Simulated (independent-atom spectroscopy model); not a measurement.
# X-ray reflectivity of Si₃N₄ / MoSe₂ / Si

Model calculation of the specular X-ray reflectivity by Parratt recursion with Névot-Croce roughness and Henke factors; no beam divergence or background; θ is the grazing angle of incidence, not 2θ. Photon energy 8047.8 eV; layers from the top.

| layer | density (g/cm³) | thickness (nm) | roughness of its top (nm) |
| --- | --- | --- | --- |
| Si₃N₄ | 2.8 | 19.2 | 0.46 |
| MoSe₂ | 6.74 | 5.16 | 0.17 |
| Si | 2.33 | substrate | 0.15 |

(θ (°), log₁₀ R): (0.090, -0.01), (0.130, -0.01), (0.170, -0.01), (0.210, -0.02), (0.250, -0.08), (0.290, -0.78), (0.330, -0.66), (0.370, -0.66), (0.410, -1.12), (0.450, -1.57), (0.490, -1.31), (0.530, -1.33), (0.570, -1.69), (0.610, -2.33), (0.650, -2.21), (0.690, -2.07), (0.730, -2.28), (0.770, -2.98), (0.810, -4.25), (0.850, -3.22), (0.890, -3.28), (0.930, -3.83), (0.970, -3.52), (1.010, -3.25), (1.050, -3.44), (1.090, -4.13), (1.130, -3.57), (1.170, -3.15), (1.210, -3.11), (1.250, -3.37), (1.290, -3.74), (1.330, -3.54), (1.370, -3.33), (1.410, -3.39), (1.450, -3.74), (1.490, -4.23), (1.530, -4.06), (1.570, -3.91), (1.610, -4.10), (1.650, -4.78)

The reflectivity stays below one half from 0.29° on. Away from its ends the grid shows 8 minima deeper than 0.02 in log₁₀ R, and log₁₀ R is -4.8 at 1.65°.
